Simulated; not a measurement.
According to the unnamed program at the HSE06 level (PAW), KMgH3 in the cubic perovskite structure (Pm-3m) relaxes to a = 4.000 Å. K has 12 nearest neighbours from 2.83 Å (cuboctahedral); Mg has 6 nearest neighbours from 2.00 Å (octahedral).

It is gapped at this level: 3.54 eV (indirect). The valence maximum lies at X and the conduction minimum at R.

The bulk modulus is 36.8 GPa. Bader charges are K +0.78, Mg +1.64, H -0.81 e.

The workflow started from a Materials Project entry (that database holds measured and hypothetical structures alike); the Crystallography Open Database files this formula in space group No. 221, but the cells were not matched. Whether it is the stable phase at ambient conditions was not checked. The HSE06 relaxation kept the symmetry of its start; whether a distortion lowers the energy is not shown. The hybrid was solved on a coarse mesh, the path and, where they were found, the r²SCAN edge points; its band edges are the extreme levels among these.

Potentials: the later of the program's two PAW sets.
